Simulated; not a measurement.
LaHfNO2:
Space group I2₁2₁2₁ (No. 24); a = 5.8560 Å, b = 5.8642 Å, c = 8.1035 Å, α = β = γ = 90.00°

| atom | site | symmetry | x | y | z |
|---|---|---|---|---|---|
| La | 4a | 2.. | 0.2699 | 0.0000 | 0.2500 |
| Hf | 4b | .2. | 0.2500 | 0.4844 | 0.0000 |
| N | 4c | ..2 | 0.5000 | 0.2500 | 0.0612 |
| O | 4a | 2.. | 0.1463 | 0.5000 | 0.2500 |
| O | 4c | ..2 | 0.0000 | 0.2500 | 0.5550 |
(The calculation used a cell of 10 atoms; values per cell refer to that cell.)

Relaxed at zero pressure with DFT-r²SCAN with PAW potentials.

Q: The volume is raised by 3 % and shape and atoms relax at that volume. What pressure results, and how do the axes share the change?

A: -5.1 GPa; a 0.7 %, b 1.1 %, c 1.1 %; the energy rises by 7 meV/atom.

Q: The gap sampled on the k-mesh is 2.88 eV before. And after?

A: 2.84 eV.

Q: Give the new structure.

A: 
Space group I2₁2₁2₁ (No. 24); a = 5.897 Å, b = 5.930 Å, c = 8.196 Å, α = 90.00°, β = 90.00°, γ = 90.00°

```json
[
 {"atom": "La", "site": "4a", "symmetry": "2..", "x": "0.2718", "y": "0.0000", "z": "0.2500"},
 {"atom": "Hf", "site": "4b", "symmetry": ".2.", "x": "0.2500", "y": "0.4836", "z": "0.0000"},
 {"atom": "N", "site": "4c", "symmetry": "..2", "x": "0.5000", "y": "0.2500", "z": "0.0603"},
 {"atom": "O", "site": "4a", "symmetry": "2..", "x": "0.1471", "y": "0.5000", "z": "0.2500"},
 {"atom": "O", "site": "4c", "symmetry": "..2", "x": "0.0000", "y": "0.2500", "z": "0.5565"}
]
```

The phase is kept; no other phase was compared at this pressure.

Space group I2_12_12_1. The start of the workflow was typed in or built on a structure type; neither database checked (COD, Materials Project) lists it. Whether it is the stable phase at ambient conditions was not checked. The r²SCAN relaxation kept the symmetry of its start; whether a distortion lowers the energy is not shown. No spin polarisation was allowed. Spin–orbit coupling is left out wherever it is not named.

Potentials: the earlier of the program's two PAW sets. The files were generated under PBE; for other functionals the program regenerates the frozen cores, and for LDA and PBEsol the local potential too.
